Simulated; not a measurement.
ScIr2:
Space group Fd-3m, origin choice 1 (No. 227); a = b = c = 7.324 Å, α = β = γ = 90.00°

| atom | site | symmetry | x | y | z |
|---|---|---|---|---|---|
| Ir | 16d | .-3m | 0.6250 | 0.6250 | 0.6250 |
| Sc | 8a | -43m | 0.0000 | 0.0000 | 0.0000 |
(The calculation used a cell of 6 atoms; values per cell refer to that cell.)

A property workflow with plane-wave PAW PBEsol, all on one shared machine, so costs are rough. They are CPU times relative to one bare SCF run on the 10×10×10 mesh, and much of their spread comes from the meshes listed.

```json
[
 {"step": "first relaxation (coarse mesh)", "k-mesh, cutoff": "8×8×8, 420 eV", "relative cost": "6"},
 {"step": "final relaxation", "k-mesh, cutoff": "10×10×10, 420 eV", "relative cost": "3"},
 {"step": "SCF, bands and DOS", "k-mesh, cutoff": "10×10×10, 420 eV", "relative cost": "7"},
 {"step": "SCF and bands with spin–orbit coupling", "k-mesh, cutoff": "7×7×7, 420 eV", "relative cost": "10"},
 {"step": "elastic tensor (finite strains)", "k-mesh, cutoff": "20×20×20, 420 eV", "relative cost": "300"},
 {"step": "phonons at Γ (DFPT)", "k-mesh, cutoff": "10×10×10, 420 eV", "relative cost": "30"},
 {"step": "six volumes for the equation of state", "k-mesh, cutoff": "10×10×10, 420 eV", "relative cost": "6"}
]
```

Two routes to the bulk modulus. The equation of state gives 238 GPa at cost 6; the elastic tensor gives K_Reuss = 238 GPa at cost 300, with the shear constants besides. The equation of state is cheaper, in part as the elastic run took a denser mesh. The moduli differ by 0.2 %.

The workflow started from an entry of the Crystallography Open Database (COD). Whether it is the stable phase at ambient conditions was not checked. Symmetry was held in the PBEsol relaxation; of distortions, only those at the zone centre were tested, and some modes there are weakly imaginary. No spin polarisation was allowed. As this level gives no gap, shear constants depend on the k-mesh and smearing (Fermi–Dirac, 0.1 eV here). As this level gives no gap, phonon frequencies hold no LO–TO term and depend on the k-mesh and smearing (Fermi–Dirac, 0.1 eV here). Spin–orbit coupling is left out wherever it is not named.

Potentials: the later of the program's two PAW sets.
